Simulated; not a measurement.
Q: CaZn$_{2}$P$_{2}$ in space group P-3m1 (No. 164; Zn on 2d, P on 2d, Ca on 1a) is relaxed with PBE (plane waves, PAW). What lattice parameters of the conventional cell result?

A: a = 4.042 Å, c = 6.837 Å.

Q: Give the free coordinates with the occupied sites.

A: In one choice of origin and axes:

```
atom  site  symmetry       x       y       z
----  ----  --------  ------  ------  ------
Zn      2d       3m.  0.6667  0.3333  0.3662
P       2d       3m.  0.3333  0.6667  0.2619
Ca      1a      -3m.  0.0000  0.0000  0.0000
```

Q: Is it a metal or does it have a gap at this level?

A: A gap of 0.87 eV, indirect.

The workflow started from an entry of the Crystallography Open Database (COD). Whether it is the stable phase at ambient conditions was not checked. Symmetry was held in the PBE relaxation; its stability against distortions is not shown here.

Potentials: the later of the program's two PAW sets.
